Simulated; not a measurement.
## PaPd3 in the AuCu3-type structure

Method: PBEsol, scalar-relativistic; collinear spin; PAW, 420 eV, 8×8×8 k-mesh, Gaussian smearing of 0.05 eV; PAW files: the program's generated set soft_2.

```
Pa Pd
1.0
     4.10386    0.00000    0.00000
     0.00000    4.10386    0.00000
     0.00000    0.00000    4.10386
Pa Pd
1 3
Direct
  0.00000 0.00000 0.00000
  0.00000 0.50000 0.50000
  0.50000 0.50000 0.00000
  0.50000 0.00000 0.50000
```

The cell came from substitution into a structure type; no database entry of this phase was matched, which doesn't show that none exists.

Magnetic state: ferromagnetic, site spin moments Pa 0.73 μB.

The cell is relaxed to zero pressure at this level.

The cell has space group Pm-3m (read at 0.01 Å). In it the stress is 0.06, 0.06, 0.06, 0.00, 0.00, 0.00 GPa and the largest force component 0.000 eV/Å. Each change below starts from this cell, without further relaxation. Stress is in GPa, positive in compression, in the order xx, yy, zz, yz, xz, xy; energies are counted from the cell above and are free energies with the smearing's entropy, which match forces and stress in a metal.

Q: One atom was moved along a Cartesian axis, and these forces appeared. Which atom, and about how far?
```
atom  Fx (eV/Å)      Fy     Fz
 Pa1      0.000   0.194  0.000
 Pd2      0.000  -0.339  0.000
 Pd3      0.000   0.009  0.000
 Pd4      0.000   0.135  0.000
```

A: Atom 2 (Pd) is moved by 0.05 Å along y; the energy changes by 8.5 meV per cell.

Q: A single strain component, atoms carried along, gave the stress 4.73, 3.27, 3.27, 0.00, 0.00, 0.00. Which component, and about how large?

A: An engineering strain of -2 % in xx; the energy changes by 20.4 meV per cell.

No spin–orbit coupling, a notable omission for heavy elements. The run wasn't fully tested for a lower electronic state. Site moments are of spin, integrated over atomic spheres. No antiparallel order was tried.

Time and hardware: 3 timed runs behind this (inputs of 4 atoms) needed 9.6 to 20 s of wall time each, on 4 threads (processor not recorded). The program was a development build.
